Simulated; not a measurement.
A starting guess for CsPbBr3:

```xyz
20
Lattice="8.2375 0.0000 0.0000 0.0000 11.6231 0.0000 0.0000 0.0000 8.2100" Properties=species:S:1:pos:R:3 pbc="T T T"
Cs     4.0174     2.9058     8.1410
Cs     8.1362     2.9058     4.1740
Cs     4.2201     8.7173     0.0690
Cs     0.1013     8.7173     4.0360
Pb     0.0000     0.0000     0.0000
Pb     4.1187     5.8115     4.1050
Pb     0.0000     5.8115     0.0000
Pb     4.1187     0.0000     4.1050
Br     0.2578     2.9058     0.4811
Br     4.3766     2.9058     3.6239
Br     7.9796     8.7173     7.7289
Br     3.8609     8.7173     4.5861
Br     2.3724     6.2416     1.7487
Br     6.4911    11.1930     2.3563
Br     5.8651     0.4301     6.4613
Br     1.7463     5.3815     5.8537
Br     5.8651     5.3815     6.4613
Br     1.7463     0.4301     5.8537
Br     2.3724    11.1930     1.7487
Br     6.4911     6.2416     2.3563
```

What pressure and largest force component does plane-wave PAW PBEsol find here?

0.2 GPa and 0.18 eV/Å.

Cell and atoms are relaxed under the start's symmetry. What changes?

The volume shrinks by 0.8 % and the energy changes by -9 meV/atom; space group Pnma. Structure at the end of this first relaxation, on a coarse k-mesh:
```xyz
20
Lattice="8.3874 0.0000 0.0000 0.0000 11.6291 0.0000 0.0000 0.0000 7.9974" Properties=species:S:1:pos:R:3 pbc="T T T"
Cs     3.6316     2.9073     7.8208
Cs     7.8253     2.9073     4.1753
Cs     4.7558     8.7218     0.1766
Cs     0.5621     8.7218     3.8221
Pb     0.0000     0.0000     0.0000
Pb     4.1937     5.8145     3.9987
Pb     0.0000     5.8145     0.0000
Pb     4.1937     0.0000     3.9987
Br     0.1075     2.9073     0.6258
Br     4.3012     2.9073     3.3730
Br     8.2799     8.7218     7.3717
Br     4.0862     8.7218     4.6245
Br     2.4924     6.2752     1.5876
Br     6.6861    11.1684     2.4111
Br     5.8949     0.4607     6.4099
Br     1.7013     5.3538     5.5863
Br     5.8949     5.3538     6.4099
Br     1.7013     0.4607     5.5863
Br     2.4924    11.1684     1.5876
Br     6.6861     6.2752     2.4111
```

The PBEsol relaxation kept the symmetry of its start. Spin–orbit coupling is left out wherever it is not named.

Potentials: the later of the program's two PAW sets.
